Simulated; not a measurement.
A run. Input:

Input:
```yaml
crystal:
  lattice:
    - [0.0, 2.0182773099, 2.0182773099]
    - [2.0182773099, 0.0, 2.0182773099]
    - [2.0182773099, 2.0182773099, 0.0]
  atoms:
    - { symbol: Al, position: [0.0, 0.0, 0.0] }
kpoints:
  mp_grid: { grid: [17, 17, 17] }
basis: { xc_grid: 2 }
hamiltonian:
  xc: pbe
  pseudopotentials: { paw: { folder: ./paw }, kind: paw }
scf:
  occupations: { method: gaussian, width: 0.1 }
relax:
  f_tol: 0.01
  max_steps: 60
  cell: { stress_tol: 0.015 }
output: { eigenvalues: true }
```

Output (shortened):

```
Pseudopotential: Al, paw, valence charge 3
Functional definition: PBE
Crystal: 1 atoms, lattice volume = 16.443 Å³
Basis set: ecut = 420 eV, 331 PW (Γ), exchange–correlation on 40×40×40 points (8 copies of the dense FFT grid, shifted against one another)
Bands: 6, of which v1, the nominal top of the filled ones, is band 2 counted from 1 (1 counted from 0)
Symmetry: 48 space group operations
Space group: Fm-3m (ITA 225), of the structure as read, at distance tolerance 2.5e-5 Å
k-points: 165 of 4913
SCF iter   1: F=—  HF=-537.540371 eV  |F-HF|=—  |Δ(HF+E_count)|=         —  Δρ=2.27e-2  dr2=9.00e-2  ethr=3.10e-3  ⟨swp⟩=4.4  Hψ=8301  notcnv=0
preconditioner: auto → none
SCF iter   2: F=—  HF=-537.517765 eV  |F-HF|=—  |Δ(HF+E_count)|=   2.26e-2  Δρ=1.11e-2  dr2=2.11e-2  ethr=3.00e-3  ⟨swp⟩=1.6  Hψ=2436  notcnv=0  defer=21
SCF iter   3: F=—  HF=-537.506514 eV  |F-HF|=—  |Δ(HF+E_count)|=   1.13e-2  Δρ=2.24e-4  dr2=9.17e-6  ethr=7.05e-4  ⟨swp⟩=1.1  Hψ=920  notcnv=0  defer=82
SCF iter   4: F=—  HF=-537.506500 eV  |F-HF|=—  |Δ(HF+E_count)|=   1.44e-5  Δρ=2.04e-5  dr2=6.66e-8  ethr=3.33e-9  ⟨swp⟩=7.2  Hψ=5805  notcnv=0
SCF iter   5: F=-537.506500 eV  HF=-537.506500 eV  |F-HF|=5.33e-11  |Δ(HF+E_count)|=   4.22e-8  Δρ=1.62e-6  dr2=2.29e-10  ethr=2.22e-9  ⟨swp⟩=2.0  Hψ=2554  notcnv=0
SCF 1 converged in 5 iterations: F = -537.506500 eV  dr2 = 2.29e-10
relax step   1: F+E_penalty+E_count = -537.50649994 eV  Δ(F+E_penalty+E_count) = +0.000e0 eV  max|allowed force component| = 0.000e0 eV/Å  Δτ_max = 0.0000 Å  P = +0.177 GPa  Ω = 16.443 Å³  (5 SCF iters, dr2 threshold 1.00e-7 eV, accepted)
Crystal: 1 atoms, lattice volume = 16.484 Å³
iter 1 solved again at ethr=2.16e-8 eV; its pass at ethr=3.10e-3 eV (dr2=6.49e-7 eV) is discarded
SCF iter   1: F=—  HF=-537.506521 eV  |F-HF|=—  |Δ(HF+E_count)|=         —  Δρ=6.52e-5  dr2=7.00e-7  ethr=2.16e-8  ⟨swp⟩=2.3  Hψ=9208  notcnv=0
preconditioner: auto → none
SCF iter   2: F=—  HF=-537.506511 eV  |F-HF|=—  |Δ(HF+E_count)|=   1.05e-5  Δρ=3.23e-5  dr2=1.71e-7  ethr=2.16e-8  ⟨swp⟩=1.0  Hψ=990  notcnv=0
SCF iter   3: F=-537.506510 eV  HF=-537.506510 eV  |F-HF|=1.34e-11  |Δ(HF+E_count)|=   2.43e-7  Δρ=4.29e-7  dr2=2.41e-11  ethr=2.61e-9  ⟨swp⟩=3.2  Hψ=2270  notcnv=0
SCF 2 converged in 3 iterations: F = -537.506510 eV  dr2 = 2.41e-11
relax step   2: F+E_penalty+E_count = -537.50651033 eV  Δ(F+E_penalty+E_count) = -1.039e-5 eV  max|allowed force component| = 0.000e0 eV/Å  Δτ_max = 0.0000 Å  P = -0.021 GPa  Ω = 16.484 Å³  energy of the carried Pulay correction = -9.787e-6 eV  (3 SCF iters, …
Crystal: 1 atoms, lattice volume = 16.480 Å³
iter 1 solved again at ethr=2.89e-10 eV; its pass at ethr=3.10e-3 eV (dr2=8.67e-9 eV) is discarded
SCF iter   1: F=—  HF=-537.506521 eV  |F-HF|=—  |Δ(HF+E_count)|=         —  Δρ=7.51e-6  dr2=9.34e-9  ethr=2.89e-10  ⟨swp⟩=2.1  Hψ=9214  notcnv=0
preconditioner: auto → none
SCF iter   2: F=—  HF=-537.506512 eV  |F-HF|=—  |Δ(HF+E_count)|=   9.71e-6  Δρ=3.39e-6  dr2=1.90e-9  ethr=2.89e-10  ⟨swp⟩=2.0  Hψ=1235  notcnv=0
SCF iter   3: F=-537.506512 eV  HF=-537.506512 eV  |F-HF|=2.27e-13  |Δ(HF+E_count)|=   2.82e-9  Δρ=2.20e-7  dr2=5.59e-12  ethr=3.58e-11  ⟨swp⟩=3.1  Hψ=1991  notcnv=0
SCF 3 converged in 3 iterations: F = -537.506512 eV  dr2 = 5.59e-12
relax step   3: F+E_penalty+E_count = -537.50651164 eV  Δ(F+E_penalty+E_count) = -1.310e-6 eV  max|allowed force component| = 0.000e0 eV/Å  Δτ_max = 0.0000 Å  P =  0.000 GPa  Ω = 16.480 Å³  energy of the carried Pulay correction = -8.760e-6 eV  (3 SCF iters, …
Crystal: 1 atoms, lattice volume = 16.480 Å³
iter 1 solved again at ethr=5.37e-9 eV; its pass at ethr=3.10e-3 eV (dr2=1.61e-7 eV) is discarded
SCF iter   1: F=—  HF=-537.506530 eV  |F-HF|=—  |Δ(HF+E_count)|=         —  Δρ=1.52e-6  dr2=6.37e-11  ethr=5.37e-9  ⟨swp⟩=3.2  Hψ=11552  notcnv=0
preconditioner: auto → none
SCF iter   2: F=—  HF=-537.506520 eV  |F-HF|=—  |Δ(HF+E_count)|=   9.70e-6  Δρ=6.39e-7  dr2=6.75e-12  ethr=2.12e-12  ⟨swp⟩=2.0  Hψ=1241  notcnv=0
SCF iter   3: F=—  HF=-537.506520 eV  |F-HF|=—  |Δ(HF+E_count)|=  5.49e-11  Δρ=2.83e-7  dr2=1.24e-12  ethr=1.00e-12  ⟨swp⟩=4.8  Hψ=3575  notcnv=0
SCF iter   4: F=-537.506520 eV  HF=-537.506520 eV  |F-HF|=0.00e0  |Δ(HF+E_count)|=  1.39e-11  Δρ=1.46e-8  dr2=2.69e-14  ethr=1.00e-12  ⟨swp⟩=4.0  Hψ=2222  notcnv=0
SCF 4 converged in 4 iterations: F = -537.506520 eV  dr2 = 2.69e-14
relax step   4: F+E_penalty+E_count = -537.50652023 eV  Δ(F+E_penalty+E_count) = -8.584e-6 eV  max|allowed force component| = 0.000e0 eV/Å  Δτ_max = 0.0000 Å  P = +0.001 GPa  Ω = 16.480 Å³  stress off target by 8.04e-4 GPa  SCF on the basis re-selected at …
basis re-selected at this cell: Δ(F+E_penalty+E_count) = -8.584e-6 eV, ΔP = +0.001 GPa vs the last step
SCF converged after 4 iterations
Stability not checked: this state was not tested for a lower state beside it, because too few of the mixer's solves of this state at the end of the SCF gave a …
Free energy (F): -537.506520 eV
Harris-Foulkes:  -537.506520 eV  (|F-HF|=0.00e0)
Internal energy: -537.503950 eV  (E = F + TS)
E sigma→0 (E₀):  -537.505235 eV
Entropy (-TS):   -0.002570 eV (-2.570 meV/atom)
Fermi energy:    7.950199 eV
--- Per-component energies (eV) ---
  E_band       = 10.570430
  E_kinetic    = 22.514881
  E_local      = 10.530120  (includes V_loc(G=0)·N_el)
  E_nonlocal   = 9.988246
  E_hartree    = 0.101346
  E_xc         = -37.687834
  E_vxc        = -29.171351  (∫ρ·V_xc dr)
  E_paw        = -469.405675  (= ΣΔE_a)
  E_vpaw       = -3.494155  (= ΣTr[D̂ρ^β])
  E_aug_tail   = -0.000002  (compensation charges beyond the density's cutoff)
  E_ewald      = -73.545031
  E_smearing   = -0.002570  (= −TS)
  E_closure    =  0.000000  (closes the sum)
  Σ components = -537.506520   (vs F -537.506520, Δ=0.00e0)
  [band-id]    e_kinetic+e_local+e_nonlocal+2·e_hartree+e_vxc+e_vpaw+e_augmentation_tail = 10.570430   (vs E_band 10.570430, Δ=-3.95e-8)
--- Forces (eV/Å), atoms counted from 1 ---
  atom   1  Al     0.00000000     0.00000000     0.00000000
  max |Σ_I F_I| component: 0.0 eV/Å
--- Stress (GPa, compression-positive) ---
        0.000804       0.000000       0.000000
        0.000000       0.000804       0.000000
        0.000000       0.000000       0.000804
  P = ⅓ Tr σ = 0.0008 GPa (0.008 kbar)
--- Band table (eV; the first three rows and the last of 165) ---
  k-point 0: bands = ["-3.1851", "20.4763", "20.4763", "20.4763", "22.0803", "22.0803"]
  k-point 1: bands = ["-3.0910", "18.8807", "20.1597", "20.1597", "22.5413", "22.5413"]
  k-point 2: bands = ["-2.8093", "16.5391", "19.6408", "19.6408", "22.6835", "23.4521"]
  k-point 164: bands = ["6.3623", "7.3816", "8.4584", "9.3141", "23.0264", "23.7856"]
--- Relaxed structure (3 steps of the walk, 3 accepted, 1 SCFs on fresh bases) ---
  F+E_penalty+E_count = -537.50652023 eV   max|allowed force component| = 0.000e0 eV/Å   (the final SCF, on the basis selected at the relaxed cell)
  cell:  # Å, volume = 16.4798 Å³
    - [0.0, 2.0197948451919157, 2.0197948451919157]
    - [2.0197948451919157, 0.0, 2.0197948451919157]
    - [2.0197948451919157, 2.0197948451919157, 0.0]
  atoms:
    - { symbol: Al, position: [0.0, 0.0, 0.0] }
```

Cost: roughly 6 core-seconds on shared cores.

The cell was relaxed with PBE under the symmetry of its start.

Potentials: the earlier of the program's two PAW sets.

The program is a plane-wave DFT code.
